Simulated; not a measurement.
CsSnBr$_{3}$:
```
CELL_PARAMETERS angstrom
      5.88692     0.00000     0.00000
      0.00000     5.88692     0.00000
      0.00000     0.00000     5.88692
ATOMIC_POSITIONS crystal
  Cs 0.00000 0.00000 0.00000
  Sn 0.50000 0.50000 0.50000
  Br 0.50000 0.00000 0.50000
  Br 0.00000 0.50000 0.50000
  Br 0.50000 0.50000 0.00000
```

Relaxed with PBE.

**Question.** Give charges and volumes of the independent atoms from Bader basins, the unnamed program at the PBE level (PAW).

**Answer.** 

```csv
atom,Bader charge (e),Bader volume (Å³)
Cs1,+0.88,45.5
Sn2,+1.12,23.4
Br3,-0.67,43.8
```

Space group Pm-3m (cubic perovskite). The cell was relaxed with PBE under the symmetry of its start; of distortions, only those at the zone centre were tested. Scalar-relativistic: spin–orbit coupling is off unless named, which matters more the heavier the elements.

Potentials: the later of the program's two PAW sets.
